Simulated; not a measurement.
A starting guess for AlZnNO:

```
CELL_PARAMETERS angstrom
      3.31073     0.00000     0.00000
     -1.65537     2.86718     0.00000
      0.00000     0.00000     5.38290
ATOMIC_POSITIONS crystal
  Al 0.33333 0.66667 0.50716
  Zn 0.66667 0.33333 0.99731
  O  0.33333 0.66667 0.10860
  N  0.66667 0.33333 0.63692
```

Q: What pressure and largest force component does PBEsol (plane waves, PAW) find here?

A: -17.2 GPa and 3.09 eV/Å.

Q: Cell and atoms are relaxed under the start's symmetry. What changes?

A: The volume shrinks by 14.1 % and the energy changes by -274 meV/atom; space group P3m1. Structure at the end of this first relaxation, on a coarse k-mesh:
```
CELL_PARAMETERS angstrom
      3.13850     0.00000     0.00000
     -1.56925     2.71802     0.00000
      0.00000     0.00000     5.14689
ATOMIC_POSITIONS crystal
  Al 0.33333 0.66667 0.50483
  Zn 0.66667 0.33333 0.98733
  O  0.33333 0.66667 0.15103
  N  0.66667 0.33333 0.60680
```

The start of the workflow was typed in or built on a structure type; neither database checked (COD, Materials Project) lists it. Its standing as an ambient phase is unchecked. Symmetry was held in the PBEsol relaxation; its stability against distortions is not shown here.

Potentials: the earlier of the program's two PAW sets. The files were generated under PBE; for other functionals the program regenerates the frozen cores, and for LDA and PBEsol the local potential too.
